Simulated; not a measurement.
Pa2O (antiCdI2 structure)

The computed numbers are results of PBEsol, scalar-relativistic (collinear spin) in a plane-wave PAW code at 420 eV, 12×12×6 k-mesh, Gaussian smearing of 0.05 eV; PAW files: the program's generated set soft_2.

```cif
data_structure
_symmetry_space_group_name_H-M 'P 1'
_symmetry_Int_Tables_number 1
_cell_length_a 3.3304
_cell_length_b 3.3304
_cell_length_c 5.9229
_cell_angle_alpha 90.000
_cell_angle_beta 90.000
_cell_angle_gamma 120.000
_cell_volume 56.89
loop_
_atom_site_label
_atom_site_type_symbol
_atom_site_fract_x
_atom_site_fract_y
_atom_site_fract_z
_atom_site_occupancy
Pa1 Pa 0.33333 0.66667 0.24935 1
Pa2 Pa 0.66667 0.33333 0.75065 1
O1 O 0.00000 0.00000 0.00000 1
```

The structure was built from a prototype; whether the compound forms in it isn't claimed.

Magnetic state: non-magnetic, site spin moments none.

Q: Which orbitals carry the states at the Fermi level, and how many states are there?

A: Within 0.1 eV of it: Pa 5f 65 %, Pa 6d 27 % (shares among the projected shells). The density of states at the Fermi level is about 3.3 states/eV per cell, averaged over 0.3 eV.

Density of states (tetrahedra, averaged over 0.4 eV; states/eV per cell of 3 atoms; energy in eV from the Fermi level; projections on Löwdin-orthogonalised atomic orbitals, summed over sites):

| E | total | Pa 5f up | Pa 5f down | Pa 6d up | Pa 6d down | O 2p |
| --- | --- | --- | --- | --- | --- | --- |
| -6.45 | 9.0 | 0.2 | 0.2 | 0.7 | 0.7 | 6.4 |
| -6.05 | 0.9 | 0.0 | 0.0 | 0.1 | 0.1 | 0.6 |
| -5.65 | 0.0 | 0.0 | 0.0 | 0.0 | 0.0 | 0.0 |
| -5.25 | 0.0 | 0.0 | 0.0 | 0.0 | 0.0 | 0.0 |
| -4.85 | 0.0 | 0.0 | 0.0 | 0.0 | 0.0 | 0.0 |
| -4.45 | 0.0 | 0.0 | 0.0 | 0.0 | 0.0 | 0.0 |
| -4.05 | 0.0 | 0.0 | 0.0 | 0.0 | 0.0 | 0.0 |
| -3.65 | 0.0 | 0.0 | 0.0 | 0.0 | 0.0 | 0.0 |
| -3.25 | 0.0 | 0.0 | 0.0 | 0.0 | 0.0 | 0.0 |
| -2.85 | 0.5 | 0.0 | 0.0 | 0.2 | 0.2 | 0.0 |
| -2.45 | 1.0 | 0.1 | 0.1 | 0.4 | 0.4 | 0.0 |
| -2.05 | 1.8 | 0.2 | 0.2 | 0.6 | 0.6 | 0.0 |
| -1.65 | 2.3 | 0.3 | 0.3 | 0.6 | 0.6 | 0.1 |
| -1.25 | 2.4 | 0.4 | 0.4 | 0.6 | 0.6 | 0.1 |
| -0.85 | 4.1 | 0.8 | 0.8 | 0.9 | 0.9 | 0.2 |
| -0.45 | 5.7 | 1.5 | 1.5 | 1.1 | 1.1 | 0.2 |
| -0.05 | 3.5 | 1.1 | 1.1 | 0.5 | 0.5 | 0.1 |
| 0.35 | 6.6 | 2.6 | 2.6 | 0.5 | 0.5 | 0.1 |
| 0.75 | 14.3 | 6.1 | 6.1 | 0.8 | 0.8 | 0.1 |
| 1.15 | 13.4 | 5.9 | 5.9 | 0.7 | 0.7 | 0.2 |
| 1.55 | 11.8 | 5.5 | 5.5 | 0.3 | 0.3 | 0.1 |
| 1.95 | 12.8 | 5.4 | 5.4 | 0.7 | 0.7 | 0.2 |
| 2.35 | 5.8 | 1.9 | 1.9 | 0.7 | 0.7 | 0.3 |
| 2.75 | 2.8 | 0.7 | 0.7 | 0.5 | 0.5 | 0.2 |
| 3.15 | 1.8 | 0.4 | 0.4 | 0.4 | 0.4 | 0.1 |
| 3.55 | 2.2 | 0.3 | 0.3 | 0.6 | 0.6 | 0.1 |
| 3.95 | 2.8 | 0.3 | 0.3 | 0.9 | 0.9 | 0.2 |

Spin–orbit coupling, which matters for such heavy elements, is left out. The run wasn't fully tested for a lower electronic state. The starting moments died out; a magnetic state reached from other starts isn't excluded.

Time and hardware: the run behind this (3 atoms in its input, 2 SCF iterations) took 18 s on 4 threads (processor not recorded). The program was a development build.
